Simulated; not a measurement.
Ta3N5:
Space group Cmcm (No. 63); a = 3.8733 Å, b = 10.2582 Å, c = 10.2942 Å, α = β = γ = 90.00°

```csv
atom,site,symmetry,x,y,z
Ta,4c,m2m,0.0000,0.1967,0.2500
Ta,8f,m..,0.0000,0.1334,0.5600
N,8f,m..,0.0000,0.0470,0.1187
N,8f,m..,0.0000,0.3079,0.0741
N,4c,m2m,0.0000,0.2371,0.7500
```
(The calculation used a cell of 16 atoms; values per cell refer to that cell.)

Relaxed with plane-wave PAW r²SCAN. Indices refer to the conventional cell of Cmcm, a = 3.8733 Å, b = 10.2582 Å, c = 10.2942 Å, α = 90.00°, β = 90.00°, γ = 90.00°.

Q: Simulate the powder diffraction pattern (Cu Kα, λ = 1.54184 Å; lines above 1 %) up to 2θ = 90°.

A: Simulated powder pattern, Cu Kα, λ = 1.54184 Å (kinematic, ideal powder, no thermal factors, no anomalous dispersion; the 30 strongest lines at most, above 1 %, up to 2θ = 90°):

| 2θ (°) | d (Å) | I/Imax (%) | hkl |
|---|---|---|---|
| 17.29 | 5.129 | 40 | (020) |
| 24.50 | 3.633 | 13 | (022) |
| 24.57 | 3.624 | 97 | (110) |
| 26.07 | 3.418 | 9.2 | (111) |
| 30.16 | 2.963 | 14 | (112) |
| 31.37 | 2.852 | 100 | (023) |
| 34.99 | 2.565 | 16 | (040) |
| 35.00 | 2.563 | 64 | (130) |
| 36.05 | 2.492 | 98 | (113) |
| 36.11 | 2.487 | 17 | (131) |
| 39.16 | 2.300 | 8.5 | (024) |
| 39.25 | 2.295 | 27 | (042) |
| 44.08 | 2.054 | 17 | (043) |
| 46.91 | 1.937 | 31 | (200) |
| 47.59 | 1.911 | 10 | (025) |
| 50.23 | 1.816 | 11 | (134) |
| 53.40 | 1.716 | 12 | (006) |
| 53.59 | 1.710 | 25 | (152) |
| 54.40 | 1.687 | 9.7 | (061) |
| 57.41 | 1.605 | 18 | (135) |
| 57.49 | 1.603 | 20 | (153) |
| 57.52 | 1.602 | 37 | (223) |
| 62.77 | 1.480 | 14 | (242) |
| 65.46 | 1.426 | 14 | (136) |
| 66.33 | 1.409 | 9.5 | (243) |
| 68.91 | 1.363 | 10 | (117) |
| 71.19 | 1.324 | 15 | (172) |
| 71.76 | 1.315 | 11 | (065) |
| 73.78 | 1.284 | 9.1 | (206) |
| 79.94 | 1.200 | 11 | (313) |

The workflow started from a Materials Project entry (that database holds measured and hypothetical structures alike); the Crystallography Open Database files this formula in space group No. 63, but the cells were not matched. Its standing as an ambient phase is unchecked. The r²SCAN relaxation kept the symmetry of its start; whether a distortion lowers the energy is not shown. The run is not spin-polarised. Spin–orbit coupling is left out wherever it is not named.

Potentials: the earlier of the program's two PAW sets.
